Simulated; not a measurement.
Q: HgPd (L1₀ or tetragonal B2, P4/mmm) is relaxed with DFT-r²SCAN with PAW potentials. What lattice parameters of the conventional cell result?

A: a = 3.044 Å, c = 3.772 Å.

The first step of the workflow began from a Materials Project structure, measured or hypothetical; the Crystallography Open Database files this formula in space group No. 123, but the cells were not matched. Its standing as an ambient phase is unchecked. The r²SCAN relaxation kept the symmetry of its start; its stability against distortions is not shown here. The run is not spin-polarised. Axis ratios of metals converge slowly with the k-mesh, so a and c are less sure than the volume. Scalar-relativistic: spin–orbit coupling is off unless named, which matters more the heavier the elements.

Potentials: the later of the program's two PAW sets.
